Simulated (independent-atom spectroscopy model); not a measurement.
Calculated thin-foil intensities (RBEB ionisation, xraylib yields and rates) for an ideal detector. Only a fixed set of main lines is modelled (Kα, Kβ; from Sc Lℓ, Lη, Lα, Lβ1-4,6,15, Lγ1-3; from Gd Mα and Mβ, which are rough), and Siegbahn partners within 80 eV are merged at their weighted mean. Lines under 0.5 % are left out. Conditions: 200 keV beam, spectrum up to 10 keV.

Problem. Which composition gives this spectrum?

```
energy (keV)  relative intensity
       2.503                 3.7
       2.660                 1.1
       2.838               100.0
       2.990                37.1
       3.062                 8.6
       3.087                0.69
       3.172                 8.1
       3.188                 3.2
       3.329                 3.1
       3.437                 1.1
       3.553                 1.5
       3.604                84.8
       3.844                37.1
       3.915                14.2
       3.980                0.66
       4.101                10.7
       4.349                 4.8
       4.600                 2.9
       4.633                 1.8
       5.146                0.55
       5.228                45.6
       5.722                20.0
       5.723                 3.0
       5.829                 4.5
       6.090                 7.5
       6.604                 3.4
       6.894                 1.8
```

In this model the signal per atom, relative to the largest, is 0.983 for the peak at 2.838, 1.00 for the peak at 3.604, 0.897 for the peak at 5.228.

A. Nd₂Sb₁₀Pd₅
B. Nd₃Sb₅Pd₆
C. NdSbPd
D. NdSb₂Pd

Solution. B. Assignments: 2.503 Pd Lℓ, 2.660 Pd Lη, 2.838 Pd Lα1,2, 2.990 Pd Lβ1, 3.062 Pd Lβ3,4, 3.087 Pd Lβ6, 3.172 Pd Lβ2,15, 3.188 Sb Lℓ, 3.329 Pd Lγ1, 3.437 Sb Lη, 3.553 Pd Lγ2,3, 3.604 Sb Lα1,2, 3.844 Sb Lβ1, 3.915 Sb Lβ3,4, 3.980 Sb Lβ6, 4.101 Sb Lβ2,15, 4.349 Sb Lγ1, 4.600 Sb Lγ2,3, 4.633 Nd Lℓ, 5.146 Nd Lη, 5.228 Nd Lα1,2, 5.722 Nd Lβ1, 5.723 Nd Lβ4, 5.829 Nd Lβ3, 6.090 Nd Lβ2,15, 6.604 Nd Lγ1, 6.894 Nd Lγ2,3. Intensity over signal per atom gives Pd 100.0/0.983 ≈ 100, Sb 84.8/1.00 ≈ 85, Nd 45.6/0.897 ≈ 51, in the ratio 6 : 5 : 3.
